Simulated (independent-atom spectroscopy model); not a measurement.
Simulated: angle-resolved photoelectron peak ratio of a uniform film on a substrate, with effective attenuation lengths from TPP-2M inelastic mean free paths (nominal band gaps) corrected for elastic scattering by the single-scattering albedo, Dirac-Hartree-Slater cross sections, magic-angle geometry in the dipole approximation. Angles are from the surface normal. Film GaN (5.57 g/cm³) on SiC (3.21 g/cm³), photon energy 1486.7 eV, peaks Ga 2p3/2 (film) and C 1s (substrate).

Attenuation lengths: 0.742 nm for the film peak in the film, 1.91 nm for the substrate peak in the film and 2.32 nm in the substrate.

**Question.** The model is R = R∞·[1 − exp(−d/(L_f cos θ))]/exp(−d/(L_s cos θ)), with L_f and L_s the lengths of the film and substrate peaks in the film, and R∞ = 5.710 the ratio of the two bulk signals. How thick is the film?

```
emission angle (°)  film/substrate ratio
                 0                  7.84
                10                  7.96
                20                  8.35
                30                  9.08
                40                  10.3
                45                  11.3
                50                  12.6
                55                  14.4
```

**Answer.** d = 1.1 nm. At normal emission 1 − exp(−d/L_f) = 0.773 and exp(−d/L_s) = 0.563, which gives R ≈ 7.84.
